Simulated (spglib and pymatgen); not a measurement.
The cell below is in an arbitrary setting: basis, origin, orientation and order of atoms are not standard.

```
CELL_PARAMETERS angstrom
      0.00000     3.78369     0.00000
     -1.89184     5.67554    -7.50508
      0.00000     0.00000    15.01016
ATOMIC_POSITIONS crystal
  As 0.82594 0.55877 0.41223
  As 0.82594 0.55877 0.08425
  Co 0.32594 0.55877 0.49824
  Co 0.32594 0.55877 0.99824
  Cs 0.82594 0.55877 0.74824
```

Q: Reduce this cell to its standard setting and name the space group.

A: Tetragonal, point group 4/mmm, Pearson symbol tI10; the primitive cell holds 5 atoms. Sites, in one of the equivalent choices of origin:

Space group I4/mmm (No. 139); a = b = 3.784 Å, c = 15.010 Å, α = β = γ = 90.00°

```tsv
atom	site	symmetry	x	y	z
Cs	2a	4/mmm	0.0000	0.0000	0.0000
Co	4d	-4m2	0.0000	0.5000	0.2500
As	4e	4mm	0.0000	0.0000	0.3360
```

Structure: Materials Project mp-1206830, relaxed with DFT. Worked out with spglib and pymatgen to 0.01 Å.
